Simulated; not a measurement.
The relaxed structure here is a generated cell of VN: the first start was made by placing the elements on the sites of a structure type, and the end was not matched to a known phase here, so it may be hypothetical. Known forms of VN include space group No. 225.

A relaxed structure of VN. Space group P4₂/mmc (No. 131). Level of theory: PBE (plane waves to 420 eV, PAW, scalar-relativistic).

```cif
data_N2V2
_chemical_formula_sum 'V2 N2'
_space_group_name_H-M_alt 'P42/mmc'
_space_group_IT_number 131
_space_group_name_Hall '-P 4c 2'
_cell_length_a 2.92541
_cell_length_b 2.92541
_cell_length_c 5.12594
_cell_angle_alpha 90.000
_cell_angle_beta 90.000
_cell_angle_gamma 90.000
loop_
_atom_site_label
_atom_site_type_symbol
_atom_site_symmetry_multiplicity
_atom_site_Wyckoff_symbol
_atom_site_fract_x
_atom_site_fract_y
_atom_site_fract_z
_atom_site_occupancy
V1 V 2 c 0.00000 0.50000 0.00000 1
N1 N 2 e 0.00000 0.00000 0.25000 1
```

```yaml
volume_per_atom: 10.97 Å³
band_gap: no gap (metallic)
Density of states at the Fermi level: about 0.81 states/eV/atom (0.05 eV Fermi–Dirac broadening, 16×16×9 k-mesh)
magnetic_moment: net 0.22 μB/atom, ferromagnetic
shortest_distances: N–V 1.94 Å; N–N 2.56 Å; V–V 2.93 Å
k-mesh: 16×16×9
```

Spin state reached: ferromagnetic (net 0.22 μB/atom), from parallel starting moments; other spin orders were not run from this start.

The run could not lower the symmetry of its start; a shaken copy of this end point relaxes with PBE to Amm2 (No. 38), 0.34 eV/atom lower.
